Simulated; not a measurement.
Problem. Each is relaxed and computed with PBE (plane waves, PAW). Which is the only one with a gap?
A) TiSi, CsCl type
B) SiC, rock salt
C) SiC2, P4_2/mmc (Si on 2e, C on 4i)
D) SiCO4, I-4 (Si on 2a, C on 2c, O on 8g)

Solution. D, SiCO4, I-4 (Si on 2a, C on 2c, O on 8g). SiCO4: gap 6.89 eV (indirect); SiC2: metal; SiC: metal; TiSi: metal. Constructed cells (a structure type filled with these elements, in neither database checked): TiSi, CsCl type. Typed or built starts, not in the databases checked: SiCO4, I-4 (Si on 2a, C on 2c, O on 8g); SiC2, P4_2/mmc (Si on 2e, C on 4i). Not the usual ambient phase: SiC, rock salt. All cells were relaxed under the symmetry of their starts (and spin orders); stability against distortions was not tested throughout. Rows with no word on spin ran without spin polarisation.

Potentials: the earlier of the program's two PAW sets.
